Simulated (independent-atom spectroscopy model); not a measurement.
X-ray reflectivity of BN / Al₂O₃

Model calculation of the specular X-ray reflectivity by Parratt recursion with Névot-Croce roughness and Henke factors; no beam divergence or background; θ is the grazing angle of incidence, not 2θ. Photon energy 8047.8 eV; layers from the top.

```tsv
layer	density (g/cm³)	thickness (nm)	roughness of its top (nm)
BN	2	4.31	0.57
Al₂O₃	3.95	substrate	0.96
```

(θ (°), log₁₀ R): (0.100, 0.00), (0.150, 0.00), (0.200, -0.01), (0.250, -0.01), (0.300, -0.64), (0.350, -1.49), (0.400, -2.11), (0.450, -2.75), (0.500, -3.57), (0.550, -5.50), (0.600, -4.18), (0.650, -3.75), (0.700, -3.59), (0.750, -3.53), (0.800, -3.53), (0.850, -3.57), (0.900, -3.64), (0.950, -3.73), (1.000, -3.84), (1.050, -3.97), (1.100, -4.11), (1.150, -4.27), (1.200, -4.45), (1.250, -4.64), (1.300, -4.84), (1.350, -5.05), (1.400, -5.25), (1.450, -5.44), (1.500, -5.58), (1.550, -5.67), (1.600, -5.73), (1.650, -5.77), (1.700, -5.81), (1.750, -5.86), (1.800, -5.91), (1.850, -5.98), (1.900, -6.06), (1.950, -6.15), (2.000, -6.24), (2.050, -6.35), (2.100, -6.46), (2.150, -6.57), (2.200, -6.69), (2.250, -6.81), (2.300, -6.93), (2.350, -7.04), (2.400, -7.15), (2.450, -7.26), (2.500, -7.37), (2.550, -7.48)

The reflectivity stays below one half from 0.3° on. Away from its ends the grid shows 1 minimum deeper than 0.02 in log₁₀ R, and log₁₀ R is -7.5 at 2.55°.
